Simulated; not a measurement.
GaN in space group P4_2/mnm (No. 136; Ga on 4g, N on 4f) at seven volumes, plane-wave PAW PBEsol, shape and atoms relaxed at each. One row is withheld.

```csv
V (Å³/atom),P (GPa),gap on the k-mesh (eV)
10.835,19.96,2.41
11.192,12.29,2.23
11.549,?,?
11.906,0.00,1.88
12.263,-4.85,1.71
12.620,-9.00,1.54
12.978,-12.53,1.38
```

Fit the shown pressures and predict the withheld one.

P = (3/2)B₀(x^(7/2) − x^(5/2))[1 + (3/4)(B′ − 4)(x − 1)] with x = (V₀/V)^(2/3). Least squares on the six rows gives V₀ = 11.906 Å³/atom, B₀ = 174 GPa, B′ = 4.16. At V = 11.549, x = 1.0205 and P = 5.64 GPa. The run itself gave 5.67 GPa.

Do the same for the gap.

A parabola in y = ln(V/V₀) gives E_g = 1.88 + (-5.7)y + (-1)y² eV; at y = -0.0304 that is 2.05 eV. The run gave 2.05 eV.

The start of the workflow was typed in or built on a structure type; neither database checked (COD, Materials Project) lists it. It is not the phase usual at ambient conditions (wurtzite, space group No. 186). The PBEsol relaxation kept the symmetry of its start; phonons on a q-mesh show no instability. Scalar-relativistic: spin–orbit coupling is off unless named, which matters more the heavier the elements.

Potentials: the later of the program's two PAW sets.
